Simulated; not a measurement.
# AcRu₂ (AlB2-type structure)

Level of theory: DFT, PBEsol, scalar-relativistic, no spin polarisation; plane waves to 600 eV with PAW datasets, 8×8×8 k-mesh, Gaussian smearing of 0.05 eV. The datasets are the program's generated set soft_2.

```
CELL_PARAMETERS angstrom
4.17739 0.00000 0.00000
-2.08870 3.61773 0.00000
0.00000 0.00000 4.61927
ATOMIC_POSITIONS crystal
Ac 0.00000 0.00000 0.00000
Ru 0.33333 0.66667 0.50000
Ru 0.66667 0.33333 0.50000
```

The structure was built from a prototype; whether the compound forms in it isn't claimed.

The cell above was scaled in volume, and shape and atoms were relaxed at each volume within its symmetry. Energies are counted from the cell above.

```
V (Å³/atom)  ΔE (meV/atom)  P from the stress (GPa)
     22.339          13.15                     4.75
     22.804           3.04                     2.24
     23.270           0.00                    -0.06
     23.735           3.21                    -1.99
     24.201          11.94                    -3.87
```

Q: Do the energies and the pressures agree? Compare −ΔE/ΔV between neighbouring points (1 meV/Å³ = 0.1602 GPa) with the mean of their pressures.

A: 
```json
{"interval (Å³/atom)": "22.34 to 22.80", "−ΔE/ΔV (GPa)": "3.5", "mean P (GPa)": "3.5"}
{"interval (Å³/atom)": "22.80 to 23.27", "−ΔE/ΔV (GPa)": "1.0", "mean P (GPa)": "1.1"}
{"interval (Å³/atom)": "23.27 to 23.74", "−ΔE/ΔV (GPa)": "-1.1", "mean P (GPa)": "-1.0"}
{"interval (Å³/atom)": "23.74 to 24.20", "−ΔE/ΔV (GPa)": "-3.0", "mean P (GPa)": "-2.9"}
```
They differ by 0.08 GPa at most.

Q: What do the two routes give for V0, B0 and B0′?

A: A third-order Birch–Murnaghan fit of the energies: V0 = 23.25 Å³/atom, B0 = 108 GPa, B0′ = 5.1. A polynomial of P in ln V, with B = −dP/d ln V at P = 0: V0 = 23.27 Å³/atom, B0 = 105 GPa, B0′ = 4.5. B0′ isn't converged to its last digit.

B0·V0 = 107.8 GPa × 23.25 Å³ = 15.65 eV/atom sets the scale: near the minimum ΔE ≈ ½ B0 V0 x², with x = V/V0 − 1, and a pressure of 1.1 GPa squeezes the volume by about 1 %. At the ends of the curve: x = −3.9 % predicts 12.1 meV/atom and the run gives 13.2; x = +4.1 % predicts 13.0 meV/atom and the run gives 11.9. Compression costs more and expansion less than the parabola says, since the crystal stiffens as it shrinks; B0′ measures that.

No spin–orbit coupling, a notable omission for heavy elements. The run is a metal.

Wall time of the runs with 3 atoms in the input, where recorded: PBEsol fixed-volume relaxation (4 runs), 29 to 38 s each; PBEsol single point, 33 s. They ran on 4 threads (processor not recorded). Launch command: `dft run input.yaml --threads 4 --pin off --max-ram 4096MiB --backend cpu --events-out ev --progress --plain --runs-dir out`. This isn't a like-for-like benchmark. The program was a development build.
